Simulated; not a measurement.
Input file for the program:

Input:
```yaml
crystal:
  lattice:
    - [0.0, 2.8615, 2.8615]
    - [2.8615, 0.0, 2.8615]
    - [2.8615, 2.8615, 0.0]
  atoms:
    - { symbol: Li, position: [0.25, 0.25, 0.25] }
    - { symbol: Li, position: [0.75, 0.75, 0.75] }
    - { symbol: S, position: [0.0, 0.0, 0.0] }
kpoints:
  mp_grid: { grid: [7, 7, 7] }
basis: { xc_grid: 2 }
hamiltonian:
  xc: pbesol
  pseudopotentials: { kind: paw }
scf:
  occupations: { method: gaussian, width: 0.05 }
relax:
  f_tol: 0.02
  max_steps: 150
  cell: {}
output: { eigenvalues: true }
```

Output (shortened):

```
Pseudopotential: Li, paw, valence charge 3
Pseudopotential: S, paw, valence charge 6
Functional definition: PBEsol
Crystal: 3 atoms, lattice volume = 46.861 Å³
Basis set: ecut = 420 eV, 941 PW (Γ), exchange–correlation on 60×60×60 points (8 copies of the dense FFT grid, shifted against one another)
Bands: 10, of which v1, the nominal top of the filled ones, is band 6 counted from 1 (5 counted from 0)
Symmetry: 48 space group operations
Space group: Fm-3m (ITA 225), of the structure as read, at distance tolerance 3.6e-5 Å
k-points: 20 of 343
SCF iter   1: F=—  HF=-1294.957410 eV  |F-HF|=—  |Δ(HF+E_count)|=         —  Δρ=3.06e-3  dr2=6.52e-3  ethr=1.77e-3  ⟨swp⟩=5.2  Hψ=1242  notcnv=0
preconditioner: auto → none
SCF iter   2: F=—  HF=-1294.954015 eV  |F-HF|=—  |Δ(HF+E_count)|=   3.40e-3  Δρ=9.82e-4  dr2=2.22e-4  ethr=5.44e-5  ⟨swp⟩=2.4  Hψ=434  notcnv=0
SCF iter   3: F=—  HF=-1294.953825 eV  |F-HF|=—  |Δ(HF+E_count)|=   1.89e-4  Δρ=2.93e-4  dr2=3.54e-5  ethr=1.85e-6  ⟨swp⟩=2.0  Hψ=244  notcnv=0
SCF iter   4: F=—  HF=-1294.953837 eV  |F-HF|=—  |Δ(HF+E_count)|=   1.19e-5  Δρ=5.00e-5  dr2=6.70e-7  ethr=2.95e-7  ⟨swp⟩=2.5  Hψ=304  notcnv=0
iter 5 did not close the SCF: its close was put off for the readings that it lacked (scf_convergence_deferred on its scf_iter line)
SCF iter   5: F=-1294.953838 eV  HF=-1294.953838 eV  |F-HF|=5.23e-8  |Δ(HF+E_count)|=   3.25e-7  Δρ=9.44e-6  dr2=6.79e-8  ethr=5.58e-9  ⟨swp⟩=2.0  Hψ=273  notcnv=0
SCF iter   6: F=-1294.953838 eV  HF=-1294.953838 eV  |F-HF|=9.55e-11  |Δ(HF+E_count)|=   2.23e-8  Δρ=4.07e-7  dr2=4.83e-11  ethr=5.66e-10  ⟨swp⟩=2.2  Hψ=676  notcnv=0
SCF 1 converged in 6 iterations: F = -1294.953838 eV  dr2 = 4.83e-11
relax step   1: F+E_penalty+E_count = -1294.95383756 eV  Δ(F+E_penalty+E_count) = +0.000e0 eV  max|allowed force component| = 2.776e-17 eV/Å  Δτ_max = 0.0000 Å  P = -1.408 GPa  Ω = 46.861 Å³  (6 SCF iters, dr2 threshold 1.00e-7 eV, accepted)
Crystal: 3 atoms, lattice volume = 45.796 Å³
Basis set: ecut = 420 eV, 893 PW (Γ), exchange–correlation on 60×60×60 points (8 copies of the dense FFT grid, shifted against one another)
iter 1 solved again at ethr=8.55e-7 eV; its pass at ethr=3.10e-3 eV (dr2=1.03e-4 eV) is discarded
SCF iter   1: F=—  HF=-1294.960335 eV  |F-HF|=—  |Δ(HF+E_count)|=         —  Δρ=3.67e-4  dr2=1.00e-4  ethr=8.55e-7  ⟨swp⟩=2.0  Hψ=1538  notcnv=0
preconditioner: auto → none
SCF iter   2: F=—  HF=-1294.960350 eV  |F-HF|=—  |Δ(HF+E_count)|=   1.50e-5  Δρ=1.86e-4  dr2=2.51e-5  ethr=8.35e-7  ⟨swp⟩=1.0  Hψ=200  notcnv=0
SCF iter   3: F=—  HF=-1294.960355 eV  |F-HF|=—  |Δ(HF+E_count)|=   4.81e-6  Δρ=2.85e-5  dr2=7.20e-7  ethr=2.09e-7  ⟨swp⟩=2.5  Hψ=257  notcnv=0
SCF iter   4: F=-1294.960354 eV  HF=-1294.960354 eV  |F-HF|=5.34e-9  |Δ(HF+E_count)|=   1.57e-7  Δρ=7.38e-6  dr2=2.27e-8  ethr=2.50e-9  ⟨swp⟩=5.0  Hψ=905  notcnv=0
SCF 2 converged in 4 iterations: F = -1294.960354 eV  dr2 = 2.27e-8
relax step   2: F+E_penalty+E_count = -1294.96035447 eV  Δ(F+E_penalty+E_count) = -6.517e-3 eV  max|allowed force component| = 5.705e-17 eV/Å  Δτ_max = 0.0000 Å  P = -0.529 GPa  Ω = 45.796 Å³  energy of the carried Pulay correction = +2.430e-5 eV  (4 SCF …
Crystal: 3 atoms, lattice volume = 45.179 Å³
iter 1 solved again at ethr=3.04e-7 eV; its pass at ethr=3.10e-3 eV (dr2=3.65e-5 eV) is discarded
SCF iter   1: F=—  HF=-1294.961324 eV  |F-HF|=—  |Δ(HF+E_count)|=         —  Δρ=2.20e-4  dr2=3.56e-5  ethr=3.04e-7  ⟨swp⟩=2.0  Hψ=1535  notcnv=0
preconditioner: auto → none
SCF iter   2: F=—  HF=-1294.961344 eV  |F-HF|=—  |Δ(HF+E_count)|=   1.92e-5  Δρ=1.12e-4  dr2=8.84e-6  ethr=2.96e-7  ⟨swp⟩=1.0  Hψ=200  notcnv=0
SCF iter   3: F=—  HF=-1294.961346 eV  |F-HF|=—  |Δ(HF+E_count)|=   2.16e-6  Δρ=2.17e-5  dr2=4.04e-7  ethr=7.37e-8  ⟨swp⟩=2.6  Hψ=256  notcnv=0
SCF iter   4: F=-1294.961346 eV  HF=-1294.961346 eV  |F-HF|=2.85e-10  |Δ(HF+E_count)|=   1.02e-7  Δρ=4.14e-6  dr2=5.97e-9  ethr=2.50e-9  ⟨swp⟩=4.8  Hψ=811  notcnv=0
SCF 3 converged in 4 iterations: F = -1294.961346 eV  dr2 = 5.97e-9
relax step   3: F+E_penalty+E_count = -1294.96134571 eV  Δ(F+E_penalty+E_count) = -9.912e-4 eV  max|allowed force component| = 2.467e-17 eV/Å  Δτ_max = 0.0000 Å  P = +0.029 GPa  Ω = 45.179 Å³  energy of the carried Pulay correction = +3.866e-5 eV  (4 SCF …
Crystal: 3 atoms, lattice volume = 45.179 Å³
Basis set: ecut = 420 eV, 893 PW (Γ), exchange–correlation on 54×54×54 points (8 copies of the dense FFT grid, shifted against one another)
iter 1 solved again at ethr=4.99e-7 eV; its pass at ethr=3.10e-3 eV (dr2=5.99e-5 eV) is discarded
SCF iter   1: F=—  HF=-1294.961364 eV  |F-HF|=—  |Δ(HF+E_count)|=         —  Δρ=8.93e-6  dr2=1.16e-8  ethr=4.99e-7  ⟨swp⟩=2.9  Hψ=1813  notcnv=0
preconditioner: auto → none
SCF iter   2: F=—  HF=-1294.961306 eV  |F-HF|=—  |Δ(HF+E_count)|=   5.84e-5  Δρ=4.61e-6  dr2=2.61e-9  ethr=9.64e-11  ⟨swp⟩=2.2  Hψ=335  notcnv=0
SCF iter   3: F=—  HF=-1294.961306 eV  |F-HF|=—  |Δ(HF+E_count)|=   7.10e-9  Δρ=4.76e-7  dr2=4.13e-11  ethr=2.18e-11  ⟨swp⟩=3.0  Hψ=326  notcnv=0
SCF iter   4: F=-1294.961306 eV  HF=-1294.961306 eV  |F-HF|=1.64e-11  |Δ(HF+E_count)|=  7.82e-11  Δρ=1.72e-7  dr2=5.31e-12  ethr=1.00e-12  ⟨swp⟩=5.1  Hψ=724  notcnv=0
SCF 4 converged in 4 iterations: F = -1294.961306 eV  dr2 = 5.31e-12
relax step   4: F+E_penalty+E_count = -1294.96130552 eV  Δ(F+E_penalty+E_count) = +4.019e-5 eV  max|allowed force component| = 2.313e-17 eV/Å  Δτ_max = 0.0000 Å  P = +0.029 GPa  Ω = 45.179 Å³  stress off target by 2.93e-2 GPa  SCF on the basis re-selected at …
basis re-selected at this cell: Δ(F+E_penalty+E_count) = +4.019e-5 eV, ΔP = +0.001 GPa vs the last step
the relaxation is at rest under the 48 symmetry operations that the run kept from its start: a minimum is not shown …
SCF converged after 4 iterations
Stability not checked: this state was not tested for a lower state beside it, because too few of the mixer's solves of this state at the end of the SCF gave a …
Free energy (F): -1294.961306 eV
Harris-Foulkes:  -1294.961306 eV  (|F-HF|=1.64e-11)
Internal energy: -1294.961306 eV  (E = F + TS)
E sigma→0 (E₀):  -1294.961306 eV
Fermi energy:    4.126632 eV
--- Per-component energies (eV) ---
  E_band       = -174.245421
  E_kinetic    = 152.728312
  E_local      = -363.849233  (includes V_loc(G=0)·N_el)
  E_nonlocal   = -37.745962
  E_hartree    = 110.010791
  E_xc         = -118.847688
  E_vxc        = -116.904184  (∫ρ·V_xc dr)
  E_paw        = -623.519963  (= ΣΔE_a)
  E_vpaw       = -28.495965  (= ΣTr[D̂ρ^β])
  E_aug_tail   = 0.000035  (compensation charges beyond the density's cutoff)
  E_ewald      = -413.799546
  E_core_change = 0.061949  (= ΣΔE_core)
  E_smearing   =  0.000000  (= −TS)
  E_closure    = 0.000000  (closes the sum)
  Σ components = -1294.961306   (vs F -1294.961306, Δ=0.00e0)
  [band-id]    e_kinetic+e_local+e_nonlocal+2·e_hartree+e_vxc+e_vpaw+e_augmentation_tail = -174.245416   (vs E_band -174.245421, Δ=4.34e-6)
--- Forces (eV/Å), atoms counted from 1 ---
  atom   1  Li     0.00000000     0.00000000     0.00000000
  atom   2  Li     0.00000000     0.00000000     0.00000000
  atom   3  S      0.00000000     0.00000000     0.00000000
  max |Σ_I F_I| component: 1.16e-17 eV/Å
--- Stress (GPa, compression-positive) ---
        0.029283       0.000000       0.000000
        0.000000       0.029283       0.000000
        0.000000       0.000000       0.029283
  P = ⅓ Tr σ = 0.0293 GPa (0.293 kbar)
--- Band table (eV; the first three rows and the last of 20) ---
  k-point 0: bands = ["-41.0247", "-40.9748", "-8.6328", "2.4490", "2.4490", "2.4490", "6.6656", "8.5879", "8.5879", "8.5879"]
  k-point 1: bands = ["-41.0221", "-40.9771", "-8.5561", "1.6650", "2.3310", "2.3310", "7.2062", "8.8896", "8.8896", "9.0677"]
  k-point 2: bands = ["-41.0147", "-40.9836", "-8.3695", "0.3823", "2.0995", "2.0995", "7.9540", "9.1594", "9.1594", "10.0787"]
  k-point 19: bands = ["-40.9995", "-40.9974", "-8.0436", "0.2707", "0.5078", "1.0309", "7.6214", "9.8815", "11.2419", "11.7730"]
--- Relaxed structure (3 steps of the walk, 3 accepted, 1 SCFs on fresh bases) ---
  F+E_penalty+E_count = -1294.96130552 eV   max|allowed force component| = 2.313e-17 eV/Å   (the final SCF, on the basis selected at the relaxed cell)
  cell:  # Å, volume = 45.1787 Å³
    - [0.0, 2.8268394549232476, 2.8268394549232476]
    - [2.8268394549232476, 0.0, 2.8268394549232476]
    - [2.8268394549232476, 2.8268394549232476, 0.0]
  atoms:
    - { symbol: Li, position: [0.25, 0.25, 0.25] }
    - { symbol: Li, position: [0.7500000000000001, 0.7500000000000001, 0.7500000000000001] }
    - { symbol: S, position: [0.0, 0.0, 0.0] }
```

Cost: very roughly 2.2 core-seconds on shared cores.

Symmetry was held in the PBEsol relaxation.

Potentials: the later of the program's two PAW sets.

The program is a plane-wave DFT code.
